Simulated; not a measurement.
A starting guess for Mo:

```
CELL_PARAMETERS angstrom
      4.45212     0.00000     0.00000
     -2.22606     3.85565     0.00000
      0.00000     0.00000     2.72635
ATOMIC_POSITIONS crystal
  Mo 0.00000 0.00000 0.00000
  Mo 0.66667 0.33333 0.41667
  Mo 0.33333 0.66667 0.58333
```

Q: What pressure and largest force component does PBEsol (plane waves, PAW) find here?

A: -2.4 GPa and 2.42 eV/Å.

Q: Cell and atoms are relaxed under the start's symmetry. What changes?

A: The volume shrinks by 1.8 % and the energy changes by -235 meV/atom; space group R-3m (from P-3m1), which is bcc (Im-3m) but for a slight remaining strain. Structure at the end of this first relaxation, on a coarse k-mesh:
```
CELL_PARAMETERS angstrom
      4.42322     0.00000     0.00000
     -2.21161     3.83062     0.00000
      0.00000     0.00000     2.71109
ATOMIC_POSITIONS crystal
  Mo 0.00000 0.00000 0.00000
  Mo 0.66667 0.33333 0.33334
  Mo 0.33333 0.66667 0.66666
```

The cell was relaxed with PBEsol under the symmetry of its start. The run is not spin-polarised.

Potentials: the earlier of the program's two PAW sets. The files were generated under PBE; for other functionals the program regenerates the frozen cores, and for LDA and PBEsol the local potential too.
